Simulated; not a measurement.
ZrS₂:
```cif
data_S2Zr
_chemical_formula_sum 'Zr1 S2'
_space_group_name_H-M_alt 'P 1'
_space_group_IT_number 1
_cell_length_a 3.59565
_cell_length_b 3.59565
_cell_length_c 5.65255
_cell_angle_alpha 90.000
_cell_angle_beta 90.000
_cell_angle_gamma 120.000
loop_
_space_group_symop_operation_xyz
  'x, y, z'
loop_
_atom_site_label
_atom_site_type_symbol
_atom_site_fract_x
_atom_site_fract_y
_atom_site_fract_z
_atom_site_occupancy
Zr1 Zr 0.00000 0.00000 0.00000 1
S1 S 0.33333 0.66667 0.25676 1
S2 S 0.66667 0.33333 0.74324 1
```

Relaxed with LDA.

Problem. Decompose the optical modes at the zone centre into irreducible representations, and say which are infrared and Raman allowed.

Solution. Point group -3m: Γ_opt = A1g + A2u + Eg + Eu. Infrared: A2u, Eu. Raman: A1g, Eg.

Problem. Assign frequencies (DFPT, plane-wave PAW LDA; without the LO–TO term).

Solution. Eu 164, Eg 255, A1g 321, A2u 326 cm⁻¹.

Space group P-3m1 (CdI2 type). Symmetry was held in the LDA relaxation; phonons on a q-mesh show no instability. No spin polarisation was allowed. A crystal of weakly bound layers computed without a dispersion correction: the cell and the soft elastic constants depend strongly on that.

Potentials: the later of the program's two PAW sets.
